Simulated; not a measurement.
GdNi5:
```cif
data_GdNi5
_chemical_formula_sum 'Ni5 Gd1'
_space_group_name_H-M_alt 'P6/mmm'
_space_group_IT_number 191
_space_group_name_Hall '-P 6 2'
_cell_length_a 4.90670
_cell_length_b 4.90670
_cell_length_c 3.96446
_cell_angle_alpha 90.000
_cell_angle_beta 90.000
_cell_angle_gamma 120.000
loop_
_atom_site_label
_atom_site_type_symbol
_atom_site_symmetry_multiplicity
_atom_site_Wyckoff_symbol
_atom_site_fract_x
_atom_site_fract_y
_atom_site_fract_z
_atom_site_occupancy
Ni1 Ni 2 c 0.33333 0.66667 0.00000 1
Gd1 Gd 1 a 0.00000 0.00000 0.00000 1
Ni2 Ni 3 g 0.50000 0.50000 0.50000 1
```
The run is spin-polarised, in the one order tried: ferromagnetic.

Relaxed at zero pressure with PBE (plane waves, PAW).

The volume is lowered by 9 % and shape and atoms relax at that volume. What pressure results, and how do the axes share the change?

17.0 GPa; a -3.3 %, b -3.3 %, c -2.7 %; the energy rises by 60 meV/atom.

Give the new structure.


Space group P6/mmm (No. 191); a = b = 4.745 Å, c = 3.857 Å, α = β = 90.00°, γ = 120.00°

| atom | site | symmetry | x | y | z |
|---|---|---|---|---|---|
| Ni | 2c | -6m2 | 0.3333 | 0.6667 | 0.0000 |
| Gd | 1a | 6/mmm | 0.0000 | 0.0000 | 0.0000 |
| Ni | 3g | mmm | 0.5000 | 0.5000 | 0.5000 |

The phase is kept; no other phase was compared at this pressure.

The workflow started from an entry of the Crystallography Open Database (COD). Its standing as an ambient phase is unchecked. The cell was relaxed with PBE under the symmetry of its start; whether a distortion lowers the energy is not shown. Spin order of the final state: ferromagnetic, the only order run, not a proven ground state. The 4f shell is in the valence, and the state reached may lie above the lowest one. The program gave a warning on the electronic state, which may not be the lowest. No Hubbard U is applied. Axis ratios of metals converge slowly with the k-mesh, so a and c are less sure than the volume. Scalar-relativistic: spin–orbit coupling is off unless named, which matters more the heavier the elements.

Potentials: the later of the program's two PAW sets.
